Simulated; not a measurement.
# Property card for V2N

V₂N:
```
CELL_PARAMETERS angstrom
      4.84929     0.00000     0.00000
     -2.42464     4.19961     0.00000
      0.00000     0.00000     4.49117
ATOMIC_POSITIONS crystal
  V  0.66435 0.00000 0.75287
  V  0.33565 0.00000 0.24713
  V  0.00000 0.66435 0.75287
  V  0.00000 0.33565 0.24713
  V  0.33565 0.33565 0.75287
  V  0.66435 0.66435 0.24713
  N  0.00000 0.00000 0.00000
  N  0.33333 0.66667 0.50000
  N  0.66667 0.33333 0.50000
```

Space group P-31m (No. 162); conventional cell a = b = 4.849 Å, c = 4.491 Å, α = β = 90.00°, γ = 120.00°.

Method: DFT-PBEsol with PAW potentials. Structure relaxed to zero pressure with the same functional. Other levels are named where they apply.

**Cell and energy**

```
Property                                                      Result
-----------------------------------------------------  -------------
Volume per atom                                             10.16 Å³
Density                                                   6.31 g/cm³
Formation energy from the elements (no fitted shifts)  -1.12 eV/atom
```

**Electronic structure**

```
Item                                                                         Value
------------------------------------  --------------------------------------------
Electronic character                                             metallic (no gap)
Density of states at the Fermi level  0.54 states/eV per atom (mean over ±0.08 eV)
```

**Mechanics**

```
Property                                                                                                Result
--------------------------------------------  ----------------------------------------------------------------
Bulk modulus (Birch–Murnaghan fit)                                                                     289 GPa
Pressure derivative B′                                                                                     4.3
Elastic constants (relaxed ions, GPa)         C11 = 492, C12 = 175, C13 = 198, C14 = 0.0, C33 = 477, C44 = 167
Mechanical stability                                                    stable (all eigenvalues of C positive)
Hill bulk and shear moduli                                                                     289 and 156 GPa
Young's modulus                                                                                        397 GPa
Poisson's ratio                                                                                           0.27
Debye temperature from the elastic constants                                                             761 K
```

The first step of the workflow began from a Materials Project structure, measured or hypothetical; the Crystallography Open Database copy checked does not list it. Its standing as an ambient phase is unchecked. The PBEsol relaxation kept the symmetry of its start; its stability against distortions is not shown here. The run is not spin-polarised. With an odd number of electrons in the cell and no spin polarisation, the count alone makes it a metal. As this level gives no gap, shear constants depend on the k-mesh and smearing (Fermi–Dirac, 0.1 eV here). The references are the lowest solids computed at this level, not always the standard phases (solids in place of the gases).

Potentials: the later of the program's two PAW sets.
